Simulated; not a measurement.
This input for AcSe in the WC-type structure was spoiled on purpose:

```yaml
crystal:
  lattice:
    - [4.154077498771, 0.0, 0.0]
    - [-2.077038749386, 3.597536643225, 0.0]
    - [0.0, 0.0, 4.1109246597]
  atoms:
    - { symbol: Ac, position: [-3.700743415525e-17, 0.0, 0.0] }
    - { symbol: Se, position: [0.6666666666667, 0.3333333333333, 0.5] }
basis:
  ecutwfc: 600
  ecutrho_ratio: 5
kpoints:
  mp_grid: { grid: [8, 8, 8] }
hamiltonian:
  xc: pbesol
scf:
  occupations: { method: gaussian, width: 0.05 }
  max_iter: 100
output:
  forces: true
  STRESS: true
```

Launched as:
```sh
dft run input.yaml --threads 4 --pin off --max-ram 4096MiB --backend cpu --events-out ev --progress --plain --runs-dir out
```

**Question.** What is wrong with it?

**Answer.** A misspelt key. Against the sound input: output.stress: "stress" → "STRESS" (the cap on iterations is only a precaution).

What the program printed:

```
Error: YAML parse error: error: line 21 column 3: unknown field `STRESS`, expected one of write_density, write_potential, write_potential_components, volumetric_format, write_bands, fatbands, populations, hubbard, elf, band_densities, bader, dos, optics, efg, charged_corrections, wannier, polarization, topological_invariants, transmission, current_voltage, crpa, pair_interaction, rpa_energy, embedding, core_levels, xc_energy_on_converged_density, boltztrap, local_orbitals, orbitals, eigenstates, states_by_energy, atomic_orbital_hamiltonian, active_space, given_orbital_levels, support_matrices, forces, stress, cutoff_correction, eigenvalues, band_residual_tolerance, publish_guard_bands
  --> <input>:21:3
   |
```

The input was refused before any iteration. It ran for 0.01 s on 4 threads of Arm Neoverse V2, with other jobs on the host, peak memory 0.06 GiB. The run before the change (PBEsol, 600 eV, 8×8×8 mesh) gave:

| run | P (GPa) | gap on the mesh (eV) | cell moment (μB) | largest force component (eV/Å) |
| --- | --- | --- | --- | --- |
| sound | 0.0 | metal | – | 0.000 |

The start was a prototype's sites filled with these elements, not a measured cell.

Of that run: The cell is a metal with an odd number of electrons, and spin polarisation wasn't tried.
